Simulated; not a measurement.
Given:

BaTiO$_{3}$ (cubic perovskite)

```
BaTiO3
1.0
    8.03847     0.00000     0.00000
    0.00000     4.01924     0.00000
    0.00000     0.00000     4.01924
Ba Ti O
2 2 6
Cartesian
  0.00000   0.00000   0.00000
  4.01924   0.00000   0.00000
  2.00962   2.00962   2.00962
  6.02886   2.00962   2.00962
  0.00000   2.00962   2.00962
  4.01924   2.00962   2.00962
  2.00962   2.00962   0.00000
  6.02886   2.00962   0.00000
  2.00962   0.00000   2.00962
  6.02886   0.00000   2.00962
```

A phonon eigenvector at X = (0.5, 0.0, 0.0) is frozen into this cell: atom i moves by Q times the vector below, so Q is the largest atomic displacement, in Å. The cell is held. It is one choice among 2 degenerate patterns. (q is in reciprocal vectors of the primitive cell; the cell shown is doubled to hold the pattern.)

```
atom      x      y       z
----  -----  -----  ------
Ti3   0.000  0.000   0.835
Ti4   0.000  0.000  -0.835
O7    0.000  0.000  -1.000
O8    0.000  0.000   1.000
O9    0.000  0.000  -0.474
O10   0.000  0.000   0.474
```

Atoms not listed stay in place.

These are PBE (plane waves to 420 eV, PAW, scalar-relativistic) values and carry that method's errors. k mesh 4×8×8 (Γ-centred), Fermi-Dirac smearing 0.05 eV. The energy includes the smearing's −TS. Left out: 2 of 13 points, with atoms too close for the PAW data. BaTiO3 is run without spin polarisation. BaTiO3 was relaxed with its symmetry unable to fall. This is a high-temperature form of BaTiO3. The zero of ΔE is the undisplaced structure.

The scan covers Q from -0.147 to 0.147 Å in 11 points.

Question: Which space group does the distorted structure have?

Answer: Pmma (No. 51), lowered from Pm-3m.

Question: Is this a single well or a double well?

Answer: A double well: the undisplaced structure is a maximum between two minima.

Question: What is the energy change at Q = 0.147 Å?

Answer: 108.3 meV/cell.

Question: By a smooth curve through the points, how far does the most displaced atom move to reach the deepest minimum?

Answer: 0.081 Å from zero.

Question: By a smooth curve, how deep is the well, measured from the undisplaced structure?

Answer: 29.2 meV/cell, cell held fixed.

(For displaced atoms, the force is minus the slope of the energy, and its curvature is a force constant, which sets phonon frequencies.)
